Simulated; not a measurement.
ZnPd:
```cif
data_PdZn
_chemical_formula_sum 'Zn1 Pd1'
_space_group_name_H-M_alt 'P4/mmm'
_space_group_IT_number 123
_space_group_name_Hall '-P 4 2'
_cell_length_a 2.90098
_cell_length_b 2.90098
_cell_length_c 3.42949
_cell_angle_alpha 90.000
_cell_angle_beta 90.000
_cell_angle_gamma 90.000
loop_
_atom_site_label
_atom_site_type_symbol
_atom_site_symmetry_multiplicity
_atom_site_Wyckoff_symbol
_atom_site_fract_x
_atom_site_fract_y
_atom_site_fract_z
_atom_site_occupancy
Zn1 Zn 1 d 0.50000 0.50000 0.50000 1
Pd1 Pd 1 a 0.00000 0.00000 0.00000 1
```

Relaxed at zero pressure with plane-wave PAW PBE.

The volume is lowered by 3 % and shape and atoms relax at that volume. What pressure results, and how do the axes share the change?

4.6 GPa; a -0.9 %, b -0.9 %, c -1.2 %; the energy rises by 6 meV/atom.

Give the new structure.


Space group P4/mmm (No. 123); a = b = 2.874 Å, c = 3.389 Å, α = β = γ = 90.00°

```csv
atom,site,symmetry,x,y,z
Zn,1d,4/mmm,0.5000,0.5000,0.5000
Pd,1a,4/mmm,0.0000,0.0000,0.0000
```

The phase is kept; no other phase was compared at this pressure.

The workflow started from an entry of the Crystallography Open Database (COD). Whether it is the stable phase at ambient conditions was not checked. Symmetry was held in the PBE relaxation; its stability against distortions is not shown here. No spin polarisation was allowed. Axis ratios of metals converge slowly with the k-mesh, so a and c are less sure than the volume.

Potentials: the later of the program's two PAW sets.
